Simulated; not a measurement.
Relaxed NbC (rock salt):

```xyz
2
Lattice="0.0000 2.2409 2.2409 2.2409 0.0000 2.2409 2.2409 2.2409 0.0000" Properties=species:S:1:pos:R:3 pbc="T T T"
C      0.0000     0.0000     0.0000
Nb     2.2409     2.2409     2.2409
```

The numbers are results of r2SCAN (plane waves to 500 eV, PAW, scalar-relativistic), not measurements. k mesh 14×14×14 (Γ-centred), Fermi-Dirac smearing 0.05 eV. With partly filled bands, energies and forces of such displacements shift with the k mesh and the smearing. NbC is run without spin polarisation. NbC was relaxed with its symmetry unable to fall.

One atom of the cell was then moved (with its periodic images), all else fixed, and the forces (eV/Å) came out as:

| atom | Fx | Fy | Fz |
|---|---|---|---|
| C1 | 1.286 | 1.286 | 1.286 |
| Nb2 | -1.286 | -1.286 | -1.286 |

With two atoms only their relative shift counts; take Nb2 as fixed.

### Question
Which atom was moved, and by which vector (Å)?

### Answer
C1, by (-0.13, -0.13, -0.13), 0.22 Å in all.

(For displaced atoms, the force is minus the slope of the energy, and its curvature is a force constant, which sets phonon frequencies.)
